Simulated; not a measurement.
Mg in space group Fd-3m (No. 227; Mg on 8a, Mg on 16d) at seven volumes, DFT-PBEsol with PAW potentials, scaled uniformly. One row is withheld.

```tsv
V (Å³/atom)	P (GPa)
21.233	4.02
21.933	?
22.633	1.14
23.333	0.00
24.033	-0.99
24.732	-1.83
25.432	-2.56
```

Problem. Fit the shown pressures and predict the withheld one.

Solution. P = (3/2)B₀(x^(7/2) − x^(5/2))[1 + (3/4)(B′ − 4)(x − 1)] with x = (V₀/V)^(2/3). Least squares on the six rows gives V₀ = 23.331 Å³/atom, B₀ = 35.3 GPa, B′ = 4.01. At V = 21.933, x = 1.0421 and P = 2.47 GPa. The run itself gave 2.47 GPa.

The start of the workflow was typed in or built on a structure type; neither database checked (COD, Materials Project) lists it. It is not the phase usual at ambient conditions (space group No. 194). The PBEsol relaxation kept the symmetry of its start; of distortions, only those at the zone centre were tested.

Potentials: the earlier of the program's two PAW sets. The files were generated under PBE; for other functionals the program regenerates the frozen cores, and for LDA and PBEsol the local potential too.
